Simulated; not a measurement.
One stationary structure of SnO. Space group P4/mmm (No. 123). Computed with r2SCAN (plane waves to 500 eV, PAW, scalar-relativistic).

```xyz
2
Lattice="3.2307 0.0000 0.0000 0.0000 3.2307 0.0000 0.0000 0.0000 2.9646" Properties=species:S:1:pos:R:3 pbc="T T T"
Sn     0.0000     0.0000     0.0000
O      1.6153     1.6153     0.0000
```

For SnO, the volume per atom is 15.47 Å³. The band gap is zero (metallic) and the density of states at the Fermi level is about 0.056 states/eV/atom (0.05 eV Fermi–Dirac broadening, 14×14×16 k-mesh). The shortest distances comes out as O–Sn 2.28 Å; Sn–Sn 2.96 Å; O–O 2.96 Å and the k-mesh comes out as 14×14×16.

No spin polarisation in the result.

The run could not lose the symmetry of its start.

It was reached from a disturbed copy of a Pm-3m (No. 221) cell (CsCl type), against which it lies -0.47 eV/atom.

The first start was generated by placing the elements on the sites of a structure type. Materials Project lists a structure of SnO in the same space group, P4/mmm (No. 123); the sites were not compared with it, nor with measured phases. Known forms of SnO include space group No. 129.
